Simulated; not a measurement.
A run. Input:

Input:
```yaml
crystal:
  lattice:
    - [1.2492333094, 0.7212451874, 3.2920557371]
    - [-1.2492333094, 0.7212451874, 3.2920557371]
    - [0.0, -1.4424903749, 3.2920557371]
  atoms:
    - { symbol: B, position: [0.9996716252, 0.9996716252, 0.9996716252] }
    - { symbol: N, position: [0.3327613748, 0.3327613748, 0.3327613748] }
kpoints:
  mp_grid: { grid: [13, 13, 13] }
  band_path:
    path:
      - [[0.0, 0.0, 0.0], [0.5, 0.5, 0.5], [0.801334051, 0.198665949, 0.5]]  # Γ-T-H_2
      - [[0.5, -0.198665949, 0.198665949], [0.5, 0.0, 0.0], [0.0, 0.0, 0.0], [0.3493329745, -0.3493329745, 0.0]]  # H_0-L-Γ-S_0
      - [[0.6506670255, 0.0, 0.3493329745], [0.5, 0.0, 0.5], [0.0, 0.0, 0.0]]  # S_2-F-Γ
      - [VBM, CBM]
    npoints: 16
hamiltonian:
  xc: r2scan
  dispersion: d4
  pseudopotentials: { kind: paw }
scf:
  n_extra_bands: 8
  convergence: { dr2_threshold: 0.0000000001 }
  occupations: { method: fixed }
checkpoint: { write: static.run }
output:
  forces: true
  stress: true
  eigenvalues: true
  cutoff_correction: 700 eV
  dos:
    e_range: [-15.0, 12.0]
    de: 0.05
    nscf_kmesh: { grid: [20, 20, 20] }
    projected: { site_lists: { cell: [B, N] } }
```

Output (shortened):

```
basis.fft_grid_basis auto: the FFT boxes are laid along the combinations [[1, 0, -1], [0, 1, -1], [0, 0, 1]] of the cell's own vectors, 2.498, 2.498 and 3.594 …
Pseudopotential: B, paw, valence charge 3
Pseudopotential: N, paw, valence charge 5
Functional definition: r2SCAN
Crystal: 2 atoms, lattice volume = 17.797 Å³
Basis set: ecut = 500 eV, 451 PW (Γ), FFT grids on a1−a3, a2−a3, a3, exchange–correlation on 80×80×108 points (64 copies of the dense FFT grid, shifted against one another)
Bands: 12, of which v1, the nominal top of the filled ones, is band 4 counted from 1 (3 counted from 0)
Symmetry: 6 space group operations
Space group: R3m (ITA 160), of the structure as read, at distance tolerance 2.6e-5 Å
k-points: 231 of 2197 (time reversal used)
SCF iter   1: F=—  HF=-544.196182 eV  |F-HF|=—  |Δ(HF+E_count)|=         —  Δρ=8.59e-3  dr2=9.46e-3  dr2_τ=3.49e-1  ethr=1.77e-3  ⟨swp⟩=5.0  Hψ=14393  notcnv=0  defer=1278
preconditioner: auto → none
SCF iter   2: F=—  HF=-544.261911 eV  |F-HF|=—  |Δ(HF+E_count)|=   6.57e-2  Δρ=5.13e-3  dr2=2.00e-3  dr2_τ=1.55e-4  ethr=1.18e-4  ⟨swp⟩=2.0  Hψ=6013  notcnv=0  defer=1379
SCF iter   3: F=—  HF=-544.261806 eV  |F-HF|=—  |Δ(HF+E_count)|=   1.06e-4  Δρ=9.68e-4  dr2=1.24e-4  dr2_τ=5.53e-5  ethr=2.50e-5  ⟨swp⟩=3.1  Hψ=3565  notcnv=0  defer=1379
SCF iter   4: F=—  HF=-544.261792 eV  |F-HF|=—  |Δ(HF+E_count)|=   1.36e-5  Δρ=2.89e-4  dr2=1.11e-5  dr2_τ=9.16e-7  ethr=1.54e-6  ⟨swp⟩=2.3  Hψ=3120  notcnv=0  defer=1376
SCF iter   5: F=—  HF=-544.261788 eV  |F-HF|=—  |Δ(HF+E_count)|=   4.22e-6  Δρ=9.88e-5  dr2=9.90e-7  dr2_τ=9.70e-8  ethr=1.39e-7  ⟨swp⟩=2.5  Hψ=3085  notcnv=0  defer=630
SCF iter   6: F=—  HF=-544.261789 eV  |F-HF|=—  |Δ(HF+E_count)|=   1.15e-6  Δρ=3.77e-5  dr2=1.63e-7  dr2_τ=3.89e-9  ethr=1.24e-8  ⟨swp⟩=2.0  Hψ=2781  notcnv=0  defer=620
SCF iter   7: F=—  HF=-544.261789 eV  |F-HF|=—  |Δ(HF+E_count)|=   2.31e-8  Δρ=7.68e-6  dr2=6.91e-9  dr2_τ=1.47e-10  ethr=2.03e-9  ⟨swp⟩=2.2  Hψ=3129  notcnv=0  defer=620
SCF iter   8: F=-544.261789 eV  HF=-544.261789 eV  |F-HF|=4.43e-12  |Δ(HF+E_count)|=   1.12e-9  Δρ=8.09e-7  dr2=5.62e-11  dr2_τ=2.50e-12  ethr=1.25e-12  ⟨swp⟩=9.0  Hψ=16296  notcnv=0
SCF 1 converged in 8 iterations: F = -544.261789 eV  dr2 = 5.62e-11
NSCF: frozen V_eff on 32 k-points
NSCF: frozen V_eff on 32 k-points
NSCF: frozen V_eff on 32 k-points
NSCF: frozen V_eff on 32 k-points
NSCF: frozen V_eff on 2 k-points
NSCF: frozen V_eff on 12 k-points
NSCF: frozen V_eff on 18 k-points
NSCF: frozen V_eff on 17 k-points
NSCF: frozen V_eff on 11 k-points
NSCF: frozen V_eff on 26 k-points
NSCF: frozen V_eff on 17 k-points
NSCF: frozen V_eff on 14 k-points
NSCF: frozen V_eff on 15 k-points
NSCF: frozen V_eff on 12 k-points
NSCF: frozen V_eff on 7 k-points
NSCF: frozen V_eff on 14 k-points
NSCF: frozen V_eff on 20 k-points
NSCF: frozen V_eff on 6 k-points
NSCF: frozen V_eff on 13 k-points
NSCF: frozen V_eff on 17 k-points
NSCF: frozen V_eff on 15 k-points
NSCF: frozen V_eff on 7 k-points
NSCF: frozen V_eff on 7 k-points
NSCF: frozen V_eff on 7 k-points
NSCF: frozen V_eff on 14 k-points
NSCF: frozen V_eff on 6 k-points
NSCF: frozen V_eff on 4 k-points
NSCF: frozen V_eff on 3 k-points
NSCF: frozen V_eff on 4 k-points
NSCF: frozen V_eff on 3 k-points
NSCF: frozen V_eff on 132 k-points
NSCF: frozen V_eff on 781 k-points
SCF converged after 8 iterations
Free energy (F): -544.261789 eV
Harris-Foulkes:  -544.261789 eV  (|F-HF|=4.43e-12)
Internal energy: -544.261789 eV  (E = F + TS)
E sigma→0 (E₀):  -544.261789 eV
Estimated correction to a cutoff of 700 eV: -0.003378 eV
Fermi energy:    4.653900 eV
--- Per-component energies (eV) ---
  E_band       = -23.001521
  E_kinetic    = 183.878220
  E_local      = -342.230275  (includes V_loc(G=0)·N_el)
  E_nonlocal   = 57.107600
  E_hartree    = 110.436337
  E_xc         = -91.081929
  E_vxc        = -126.299470  (∫ρ·V_xc dr)
  E_paw        = -209.859635  (= ΣΔE_a)
  E_vpaw       = -23.548348  (= ΣTr[D̂ρ^β])
  E_aug_tail   = 0.000020  (compensation charges beyond the density's cutoff)
  E_vtau       = 7.218077  (kinetic-family band-sum trace: ∫τ·v_τ [+ j·A + Jᵃ·Aᵃ] dr)
  E_ewald      = -252.324821
  E_disp       = -0.139301  (pairwise vdW)
  E_core_change = -0.048007  (= ΣΔE_core)
  E_smearing   =  0.000000  (= −TS)
  E_closure    =  0.000000  (closes the sum)
  Σ components = -544.261789   (vs F -544.261789, Δ=0.00e0)
  [band-id]    e_kinetic+e_local+e_nonlocal+2·e_hartree+e_vxc+e_vpaw+e_augmentation_tail+e_vtau = -23.001501   (vs E_band -23.001521, Δ=1.94e-5)
--- Forces (eV/Å), atoms counted from 1 ---
  atom   1  B      0.00000000     0.00000000     0.00056718
  atom   2  N      0.00000000     0.00000000    -0.00057131
  max |Σ_I F_I| component: 4.13e-6 eV/Å
--- Stress (GPa, compression-positive) ---
        0.009576       0.000000       0.000000
        0.000000       0.009576       0.000000
        0.000000       0.000000      -0.011053
  P = ⅓ Tr σ = 0.0027 GPa (0.027 kbar)
--- Band table (eV; the first three rows and the last of 231) ---
  k-point 0: bands = ["-14.2379", "0.4018", "3.2886", "3.2886", "10.2931", "17.1412", "17.1412", "19.0428", "20.4257", "32.0994", "34.5548", "34.7244"]
  k-point 1: bands = ["-14.1148", "0.5319", "2.7737", "3.0591", "10.5476", "17.0835", "17.6744", "18.5862", "20.8178", "32.1333", "32.5948", "33.2956"]
  k-point 2: bands = ["-13.7515", "0.9120", "1.4616", "2.4833", "11.2233", "16.9448", "17.3785", "19.1462", "21.7998", "29.4344", "31.3595", "33.2744"]
  k-point 230: bands = ["-13.8144", "-1.6742", "2.7618", "3.0337", "15.6740", "16.9028", "17.5840", "18.2586", "22.3966", "28.2154", "31.6966", "35.1575"]
```

Cost: about 50 core-seconds (a rough figure) on shared cores.

The workflow started from a Materials Project entry (that database holds measured and hypothetical structures alike); the Crystallography Open Database copy checked does not list it. It is not the phase usual at ambient conditions (space group No. 186, 194, 216). Symmetry was held in the r²SCAN+D4 relaxation; its stability against distortions is not shown here.

Potentials: the later of the program's two PAW sets.

The program is a plane-wave DFT code.
